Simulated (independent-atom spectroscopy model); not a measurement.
Calculated for a thin film: kinematic factor at the mean atomic weight, Rutherford cross section in the laboratory frame with L'Ecuyer screening, area = atoms × cross section. Energy loss, isotope splitting and nuclear resonances are left out, resolution is ideal, and atoms about as light as the ion give no peak. Conditions: 3 MeV ⁷Li ions, scattering angle 160°.

Task: Which composition gives this spectrum?

```tsv
energy (keV)	relative intensity
666	19.1
2225	88.7
2484	100.0
```

In this model the signal per atom, relative to the largest, is 0.0173 for the peak at 666, 0.444 for the peak at 2225, 1.00 for the peak at 2484.

A. Nd₂Zr₃F₁₀
B. NdZr₂F₁₁
C. NdZrF₇
D. NdZr₃F₁₅

Result: B. Assignments: 666 F, 2225 Zr, 2484 Nd. Intensity over signal per atom gives F 19.1/0.0173 ≈ 1100, Zr 88.7/0.444 ≈ 200, Nd 100.0/1.00 ≈ 100, in the ratio 11 : 2 : 1.
